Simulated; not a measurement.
In PBEsol (plane waves, PAW), SrSnO3 in the cubic perovskite structure (Pm-3m) relaxes to a = 4.059 Å. Sr has 12 nearest neighbours from 2.87 Å (cuboctahedral); Sn has 6 nearest neighbours from 2.03 Å (octahedral). Its formation energy from the elements is -2.23 eV/atom, with no fitted shifts.

The Kohn–Sham gap is 1.37 eV (indirect). The valence maximum lies at R and the conduction minimum at Γ. The screened hybrid HSE06 puts the gap at 3.17 eV. The electron mass is 0.20 mₑ (isotropic).

An equation-of-state fit gives a bulk modulus of 157 GPa. The relaxed-ion elastic constants in GPa are C11 = 309, C12 = 81.9, C44 = 83.6. The elastic constants imply a Debye temperature near 539 K. Perturbation theory gives ε∞ = 4.33. Letting the ions move raises it to ε0 = 87.6. Born charges are Sr +2.59, Sn +4.27, O -2.29 e. The phonon dispersion is unstable, down to 179i cm⁻¹. Without the LO–TO term the highest mode at Γ lies at 690 cm⁻¹.

A made-up cell: these elements were put on the sites of a structure type; the Crystallography Open Database files this formula in space group No. 221, but the cells were not matched. Whether it is the stable phase at ambient conditions was not checked. Symmetry was held in the PBEsol relaxation. The references are the lowest solids computed at this level, not always the standard phases (solids in place of the gases). Scalar-relativistic: spin–orbit coupling is off unless named, which matters more the heavier the elements.

Potentials: the later of the program's two PAW sets.
